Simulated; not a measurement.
Crystals of one structure type (zinc blende), relaxed and computed with an electronic-structure code at the PBE level (PAW).

```json
[
 {"crystal": "BN", "a (Å)": "3.624", "gap (eV)": "4.46", "electron conductivity mass (mₑ)": "0.39", "ΔH_f (eV/atom)": "-1.17", "B₀ by P(V) fit (GPa)": "371"},
 {"crystal": "AlN", "a (Å)": "4.403", "gap (eV)": "3.31", "electron conductivity mass (mₑ)": "0.37", "ΔH_f (eV/atom)": "-1.34", "B₀ by P(V) fit (GPa)": "193"},
 {"crystal": "GaN", "a (Å)": "4.549", "gap (eV)": "1.54", "electron conductivity mass (mₑ)": "0.14", "ΔH_f (eV/atom)": "-0.43", "B₀ by P(V) fit (GPa)": "171"},
 {"crystal": "LaN", "a (Å)": "?", "gap (eV)": "?", "electron conductivity mass (mₑ)": "?", "ΔH_f (eV/atom)": "?", "B₀ by P(V) fit (GPa)": "?"}
]
```

### Question
Fill in the missing entries.

### Answer

- LaN, a (Å): 5.613
- LaN, gap (eV): 1.17
- LaN, electron conductivity mass (mₑ): 0.40
- LaN, ΔH_f (eV/atom): -1.22
- LaN, B₀ by P(V) fit (GPa): 86.1

Typed or built starts, not in the databases checked: LaN, zinc blende. All cells were relaxed under the symmetry of their starts (and spin orders); stability against distortions was not tested throughout. Spin–orbit coupling is left out wherever it is not named.

Potentials: the earlier of the program's two PAW sets.

Formation energies count from the lowest solids of the elements computed at the same level, not from gases.
